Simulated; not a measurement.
A run. Input:

Input:
```yaml
crystal:
  lattice:
    - [4.5972974872, 0.0, 0.0]
    - [-2.2986487436, 3.9813764127, 0.0]
    - [0.0, 0.0, 7.5656820762]
  atoms:
    - { symbol: In, position: [0.3333333333, 0.6666666667, 0.0004409032] }
    - { symbol: Sb, position: [0.3333333333, 0.6666666667, 0.3745590968] }
    - { symbol: In, position: [0.6666666667, 0.3333333333, 0.5004409032] }
    - { symbol: Sb, position: [0.6666666667, 0.3333333333, 0.8745590968] }
kpoints:
  mp_grid: { grid: [10, 10, 6] }
  band_path:
    path:
      - [[0.0, 0.0, 0.0], [0.5, 0.0, 0.0], [0.3333333333, 0.3333333333, 0.0], [0.0, 0.0, 0.0], [0.0, 0.0, 0.5], [0.5, 0.0, 0.5], [0.3333333333, 0.3333333333, 0.5], [0.0, 0.0, 0.5]]  # Γ-M-K-Γ-A-L-H-A
      - [[0.5, 0.0, 0.5], [0.5, 0.0, 0.0]]  # L-M
      - [[0.3333333333, 0.3333333333, 0.5], [0.3333333333, 0.3333333333, 0.0]]  # H-K
    npoints: 12
basis: { xc_grid: 2 }
hamiltonian:
  xc: pbesol
  pseudopotentials: { paw: { folder: ./paw }, kind: paw }
scf:
  n_extra_bands: 8
  convergence: { dr2_threshold: 0.0000000001 }
  occupations: { method: gaussian, width: 0.05 }
checkpoint: { write: metal.run }
output:
  forces: true
  stress: true
  eigenvalues: true
  cutoff_correction: 700 eV
  dos:
    e_range: [-15.0, 12.0]
    de: 0.05
    nscf_kmesh: { grid: [16, 16, 8] }
    projected: { site_lists: { cell: [In, Sb] } }
```

Output (shortened):

```
Pseudopotential: In, paw, valence charge 13
Pseudopotential: Sb, paw, valence charge 15
Functional definition: PBEsol
Crystal: 4 atoms, lattice volume = 138.479 Å³
Basis set: ecut = 420 eV, 2743 PW (Γ), exchange–correlation on 64×64×108 points (8 copies of the dense FFT grid, shifted against one another)
Bands: 36, of which v1, the nominal top of the filled ones, is band 28 counted from 1 (27 counted from 0)
Symmetry: 12 space group operations
Space group: P63mc (ITA 186), of the structure as read, at distance tolerance 5.2e-5 Å
k-points: 56 of 600 (time reversal used)
SCF iter   1: F=—  HF=-23867.640697 eV  |F-HF|=—  |Δ(HF+E_count)|=         —  Δρ=2.15e-2  dr2=5.60e-1  ethr=3.10e-3  ⟨swp⟩=6.9  Hψ=9540  notcnv=0
preconditioner: auto → Resta (q_TF=auto, 2.346 Å⁻¹)
SCF iter   2: F=—  HF=-23867.561836 eV  |F-HF|=—  |Δ(HF+E_count)|=   7.89e-2  Δρ=1.26e-2  dr2=2.02e-1  ethr=1.00e-3  ⟨swp⟩=2.0  Hψ=2725  notcnv=0  defer=124
SCF iter   3: F=—  HF=-23867.535827 eV  |F-HF|=—  |Δ(HF+E_count)|=   2.60e-2  Δρ=1.38e-3  dr2=3.93e-3  ethr=3.61e-4  ⟨swp⟩=3.0  Hψ=3742  notcnv=0  defer=145
SCF iter   4: F=—  HF=-23867.537439 eV  |F-HF|=—  |Δ(HF+E_count)|=   1.61e-3  Δρ=4.84e-4  dr2=6.41e-4  ethr=7.02e-6  ⟨swp⟩=2.0  Hψ=2880  notcnv=0  defer=145
SCF iter   5: F=—  HF=-23867.538022 eV  |F-HF|=—  |Δ(HF+E_count)|=   5.83e-4  Δρ=2.14e-4  dr2=1.00e-4  ethr=1.14e-6  ⟨swp⟩=2.0  Hψ=2880  notcnv=0  defer=145
SCF iter   6: F=—  HF=-23867.538121 eV  |F-HF|=—  |Δ(HF+E_count)|=   9.89e-5  Δρ=4.19e-5  dr2=2.67e-6  ethr=1.79e-7  ⟨swp⟩=2.0  Hψ=2880  notcnv=0  defer=145
SCF iter   7: F=—  HF=-23867.538132 eV  |F-HF|=—  |Δ(HF+E_count)|=   1.08e-5  Δρ=6.50e-6  dr2=9.36e-8  ethr=4.76e-9  ⟨swp⟩=2.0  Hψ=2323  notcnv=0  defer=145
SCF iter   8: F=—  HF=-23867.538132 eV  |F-HF|=—  |Δ(HF+E_count)|=   2.82e-7  Δρ=1.40e-6  dr2=3.77e-9  ethr=1.67e-10  ⟨swp⟩=2.0  Hψ=2875  notcnv=0  defer=145
SCF iter  10: F=-23867.538132 eV  HF=-23867.538132 eV  |F-HF|=0.00e0  |Δ(HF+E_count)|=  2.11e-10  Δρ=7.83e-8  dr2=7.26e-12  ethr=1.00e-12  ⟨swp⟩=10.8  Hψ=9415  notcnv=0
SCF 1 converged in 10 iterations: F = -23867.538132 eV  dr2 = 7.26e-12
NSCF: frozen V_eff on 111 k-points
NSCF: frozen V_eff on 150 k-points
SCF converged after 10 iterations
Free energy (F): -23867.538132 eV
Harris-Foulkes:  -23867.538132 eV  (|F-HF|=0.00e0)
Internal energy: -23867.538033 eV  (E = F + TS)
E sigma→0 (E₀):  -23867.538082 eV
Entropy (-TS):   -0.000099 eV (-0.025 meV/atom)
Estimated correction to a cutoff of 700 eV: -0.002891 eV
Fermi energy:    7.198410 eV
--- Per-component energies (eV) ---
  E_band       = -531.178116
  E_kinetic    = 765.143737
  E_local      = -6310.820513  (includes V_loc(G=0)·N_el)
  E_nonlocal   = 1441.802991
  E_hartree    = 2604.236582
  E_xc         = -478.205403
  E_vxc        = -359.001874  (∫ρ·V_xc dr)
  E_paw        = -17215.721406  (= ΣΔE_a)
  E_vpaw       = -1276.776265  (= ΣTr[D̂ρ^β])
  E_aug_tail   = 0.000527  (compensation charges beyond the density's cutoff)
  E_ewald      = -4675.110065
  E_core_change = 1.135517  (= ΣΔE_core)
  E_smearing   = -0.000099  (= −TS)
  E_closure    =  0.000000  (closes the sum)
  Σ components = -23867.538132   (vs F -23867.538132, Δ=0.00e0)
  [band-id]    e_kinetic+e_local+e_nonlocal+2·e_hartree+e_vxc+e_vpaw+e_augmentation_tail = -531.178234   (vs E_band -531.178116, Δ=-1.17e-4)
--- Forces (eV/Å), atoms counted from 1 ---
  atom   1  In     0.00000000     0.00000000     0.00016073
  atom   2  Sb     0.00000000     0.00000000    -0.00016101
  atom   3  In     0.00000000     0.00000000     0.00016073
  atom   4  Sb     0.00000000     0.00000000    -0.00016101
  max |Σ_I F_I| component: 5.56e-7 eV/Å
--- Stress (GPa, compression-positive) ---
        0.000155       0.000000       0.000000
        0.000000       0.000155       0.000000
        0.000000       0.000000      -0.001865
  P = ⅓ Tr σ = -0.0005 GPa (-0.005 kbar)
--- Band table (eV; the first three rows and the last of 56) ---
  k-point 0: bands = ["-21.3554", "-21.3554", "-21.3532", "-21.3532", "-21.3530", "-21.3530", "-21.3384", "-21.3384", "-21.3371", "-21.3371", "-7.4194", "-7.3738", "-7.3723", "-7.3723", "-7.3589", "-7.3589", "-7.2977", "-7.2977", "-7.2895", "-7.2895", …
  k-point 1: bands = ["-21.3554", "-21.3554", "-21.3532", "-21.3532", "-21.3530", "-21.3530", "-21.3383", "-21.3383", "-21.3372", "-21.3372", "-7.4164", "-7.3768", "-7.3715", "-7.3715", "-7.3600", "-7.3600", "-7.2971", "-7.2971", "-7.2899", "-7.2899", …
  k-point 2: bands = ["-21.3554", "-21.3554", "-21.3531", "-21.3531", "-21.3531", "-21.3531", "-21.3381", "-21.3381", "-21.3374", "-21.3374", "-7.4080", "-7.3852", "-7.3693", "-7.3693", "-7.3627", "-7.3627", "-7.2953", "-7.2953", "-7.2912", "-7.2912", …
  k-point 55: bands = ["-21.3548", "-21.3548", "-21.3529", "-21.3529", "-21.3526", "-21.3526", "-21.3374", "-21.3374", "-21.3371", "-21.3371", "-7.4351", "-7.4351", "-7.3460", "-7.3460", "-7.3440", "-7.3440", "-7.2979", "-7.2979", "-7.2947", "-7.2947", …
```

Cost: about 100 core-seconds (a rough figure) on shared cores.

Space group P6_3mc (wurtzite). The start of the workflow was typed in or built on a structure type. It is not the phase usual at ambient conditions (space group No. 216). The cell was relaxed with PBEsol under the symmetry of its start; of distortions, only those at the zone centre were tested. Spin–orbit coupling is left out wherever it is not named.

Potentials: the earlier of the program's two PAW sets. The files were generated under PBE; for other functionals the program regenerates the frozen cores, and for LDA and PBEsol the local potential too.

The program is a plane-wave DFT code.
